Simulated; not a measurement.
hypothetical Zn2BiN3 (space group Cmc2_1)

```
CELL_PARAMETERS angstrom
      5.15667    -2.95428     0.00000
      5.15667     2.95428     0.00000
      0.00000     0.00000     5.58775
ATOMIC_POSITIONS crystal
  Zn 0.66077 0.99161 0.70458
  Zn 0.33923 0.00839 0.20458
  Zn 0.00839 0.33923 0.70458
  Zn 0.99161 0.66077 0.20458
  Bi 0.68629 0.31371 0.19525
  Bi 0.31371 0.68629 0.69525
  N  0.66947 0.98412 0.07230
  N  0.33053 0.01588 0.57230
  N  0.01588 0.33053 0.07230
  N  0.98412 0.66947 0.57230
  N  0.67463 0.32537 0.59071
  N  0.32537 0.67463 0.09071
```

The atoms are displaced by Q × the pattern below (from a DFPT mode at Γ, largest move 1; Q in Å), at fixed cell.

```json
[
 {"atom": "Zn1", "x": "-0.304", "y": "0.069", "z": "0.950"},
 {"atom": "Zn2", "x": "-0.304", "y": "0.069", "z": "-0.950"},
 {"atom": "Zn3", "x": "-0.304", "y": "-0.069", "z": "-0.950"},
 {"atom": "Zn4", "x": "-0.304", "y": "-0.069", "z": "0.950"},
 {"atom": "Bi5", "x": "0.193", "y": "0.000", "z": "0.000"},
 {"atom": "Bi6", "x": "0.193", "y": "0.000", "z": "0.000"},
 {"atom": "N7", "x": "0.071", "y": "-0.141", "z": "0.444"},
 {"atom": "N8", "x": "0.071", "y": "-0.141", "z": "-0.444"},
 {"atom": "N9", "x": "0.071", "y": "0.141", "z": "-0.444"},
 {"atom": "N10", "x": "0.071", "y": "0.141", "z": "0.444"},
 {"atom": "N11", "x": "-0.191", "y": "0.000", "z": "0.000"},
 {"atom": "N12", "x": "-0.191", "y": "0.000", "z": "0.000"}
]
```

Level of theory: PBE (plane waves to 420 eV, PAW, scalar-relativistic). k mesh 5×5×5 (Γ-centred), Fermi-Dirac smearing 0.05 eV. The energy includes the smearing's −TS. With partly filled bands, energies and forces of such displacements shift with the k mesh and the smearing. At this level Zn2BiN3 has a gap of only about 0.03 eV, less than the smearing width, so the smearing partly fills the bands at its edges. Spin-orbit coupling is left out, though Bi is heavy. Zn2BiN3 was placed on the given prototype; in this space group it isn't among the measured cells at hand, so it is a hypothetical phase, unless it forms under other conditions. Zn2BiN3 was relaxed with its symmetry unable to fall. ΔE is measured from the undisplaced structure. The last digit holds for this mesh only.

```csv
Q (Å),ΔE (meV/cell)
-0.1000,105.6
-0.0833,withheld
-0.0667,46.9
-0.0500,26.3
-0.0333,11.7
-0.0167,2.9
0.0000,0.0
0.0167,2.9
0.0333,11.7
0.0500,26.3
0.0667,46.9
0.0833,withheld
0.1000,105.6
```

Fit an even polynomial form (powers 2, 4) to the given rows and predict ΔE at Q = 0.0833.

Least squares on the 11 given rows: ΔE = (10520)·Q² + (3846)·Q⁴, in meV/cell with Q in Å; root-mean-square residual 0.02 meV/cell. At 0.0833 the fit gives 73.2 meV/cell; the calculation gives 73.3 meV/cell, so the interpolation is off by -0.1 (-0.1 %). The quadratic term alone would give 73.0 meV/cell.

(For displaced atoms, the force is minus the slope of the energy, and its curvature is a force constant, which sets phonon frequencies.)
